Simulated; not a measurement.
Ga2O3 in space group C2/m (No. 12; Pearson symbol mS20), the unnamed program at the PBEsol level (PAW). The conduction-band minimum lies at Γ, with 1 equivalent valley. Second derivatives d²E/dk² of the lowest band at one valley (eV·Å²), along Cartesian directions:

```
direction  d²E/dk²
---------  -------
[100]        33.34
[010]        31.64
[001]        34.47
[110]        32.49
[101]        33.47
[011]        33.06
```

Task: Find the principal effective masses, the density-of-states mass and the conductivity mass.

Result: Off-diagonal terms follow from H_xy = H[110] − (H_xx + H_yy)/2, and m*/mₑ = 7.620 eV·Å² over each eigenvalue: 0.22, 0.23, 0.24. One valley's DOS mass (m₁m₂m₃)^(1/3) = 0.23, conductivity mass 3/(Σ 1/mᵢ) = 0.23 mₑ.

Task: What effective density of states Nc follows at 300 K for parabolic valleys?

Result: Nc = 2.509e19 × 1 × (0.23)^(3/2) ≈ 2.8e18 cm⁻³.

The PBEsol relaxation kept the symmetry of its start. Spin–orbit coupling is left out wherever it is not named.

Potentials: the earlier of the program's two PAW sets. The files were generated under PBE; for other functionals the program regenerates the frozen cores, and for LDA and PBEsol the local potential too.

Edges and masses are those of Kohn–Sham bands, whose gap is no quasiparticle gap.
